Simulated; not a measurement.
**How far is this BiSb3O2 from the hull?**

All numbers below come from DFT PBE, scalar-relativistic, plane waves, PAW. All cells share a 420 eV cutoff and Γ-centred k meshes spaced at most about 0.3 Å⁻¹ (about 0.25 or finer for metals, 2π included). No spin polarisation.

Formation energies are uncorrected and refer to the elements' standard structures at the same level (O₂ as a molecule).

These are static total energies at zero pressure. No dispersion correction is applied, so the spacing and binding between layers, chains or molecules are poorly described (Sb2O3 Pccn). These runs have no spin–orbit coupling, which can matter for Bi and Sb.

The competitors are the elements and 14 reference phases of this chemical system (from databases or known types, among them Bi13O20, Bi2O3, Bi3O2, Bi3Sb, Bi3SbO7, Bi4O7, BiO2, BiSb), relaxed at the same level; some compounds that the Crystallography Open Database lists (SbO3) aren't among them, so the margin is a lower bound.

The candidate was reached from: random cell.

```cif
data_structure
_symmetry_space_group_name_H-M 'Fd-3m:1'
_symmetry_Int_Tables_number 227
_cell_length_a 12.1949
_cell_length_b 12.1949
_cell_length_c 12.1949
_cell_angle_alpha 90.000
_cell_angle_beta 90.000
_cell_angle_gamma 90.000
_cell_volume 1813.59
loop_
_atom_site_label
_atom_site_type_symbol
_atom_site_symmetry_multiplicity
_atom_site_Wyckoff_symbol
_atom_site_fract_x
_atom_site_fract_y
_atom_site_fract_z
_atom_site_occupancy
Sb1 Sb 16 d 0.12500 0.62500 0.12500 1
Sb2 Sb 8 a 0.50000 0.00000 0.50000 1
Bi1 Bi 8 b 0.00000 0.00000 0.50000 1
O1 O 16 c 0.12500 0.12500 0.12500 1
```

The lowest competing mixture at this composition:

```json
{"phase": "Sb", "space group": "-", "source": "element", "share of atoms": "0.1111", "ΔE_f (eV/atom)": "-0.0015"}
{"phase": "BiSb", "space group": "R3m (No. 160)", "source": "Materials Project", "share of atoms": "0.3333", "ΔE_f (eV/atom)": "-0.008"}
{"phase": "Sb2O3", "space group": "Pccn (No. 56)", "source": "Materials Project", "share of atoms": "0.5556", "ΔE_f (eV/atom)": "-1.283"}
```

The lowest database cell of Sb (-0.0015) lies slightly below the reference, hence the non-zero entry.

Problem. What are the hull's energy here, the candidate's formation energy and its margin?

Solution. The hull lies at -0.716 eV/atom, the weighted sum of the last column. The candidate has 1.163 eV/atom, which is at least 1.88 eV/atom above it. The candidate matches no cell in the subsets of the Crystallography Open Database and the Materials Project at hand. The margin is far too high for a likely synthesis.
